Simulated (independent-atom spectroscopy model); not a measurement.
**Microprobe k-ratios of GdNi₃**

Material: GdNi₃, density 9.414 g/cm³ (from a cell in the Crystallography Open Database). Simulated microprobe data: single-scattering Monte Carlo (8000 tracks, Dirac elastic cross sections, Joy-Luo stopping), k-ratios against notional pure-element standards, absorption on the way out, no fluorescence or Coster-Kronig feeding. H to Be give no line.

Beam 20 keV at normal incidence, take-off angle 52.5°.

| line | mass share (%) | k-ratio | k / mass fraction | escaping fraction | mean depth (nm) |
| --- | --- | --- | --- | --- | --- |
| Gd Lα | 47.2 | 0.424 | 0.90 | 0.96 | 240 |
| Ni Kα | 52.8 | 0.557 | 1.05 | 0.95 | 230 |

Run: 0.69 s of CPU time on 1 thread of Intel(R) Xeon(R) Processor @ 2.60GHz (shared host), peak memory 0.87 GiB. The time includes the standards where they had not yet been cached.
